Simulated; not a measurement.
A starting guess for TePd:

```xyz
4
Lattice="1.7183 -5.2249 0.0000 1.7183 5.2249 0.0000 0.0000 0.0000 4.3127" Properties=species:S:1:pos:R:3 pbc="T T T"
Te     1.7183    -1.4525     1.0782
Pd     1.7183    -4.3680     1.0782
Te     1.7183     1.4525     3.2345
Pd     1.7183     4.3680     3.2345
```

Q: What pressure and largest force component does r²SCAN in a plane-wave PAW code find here?

A: 8.3 GPa and 0.78 eV/Å.

Q: Cell and atoms are relaxed under the start's symmetry. What changes?

A: The volume grows by 7.5 % and the energy changes by -96 meV/atom; space group Cmcm. Structure at the end of this first relaxation, on a coarse k-mesh:
```xyz
4
Lattice="1.9343 -5.3755 0.0000 1.9343 5.3755 0.0000 0.0000 0.0000 4.0038" Properties=species:S:1:pos:R:3 pbc="T T T"
Te     1.9343    -1.5250     1.0010
Pd     1.9343    -4.2558     1.0010
Te     1.9343     1.5250     3.0029
Pd     1.9343     4.2558     3.0029
```

The start of the workflow was typed in or built on a structure type; neither database checked (COD, Materials Project) lists it. COD files the formula under space group No. 194. Whether it is the stable phase at ambient conditions was not checked. The r²SCAN relaxation kept the symmetry of its start; its stability against distortions is not shown here. No spin polarisation was allowed. Scalar-relativistic: spin–orbit coupling is off unless named, which matters more the heavier the elements.

Potentials: the later of the program's two PAW sets.
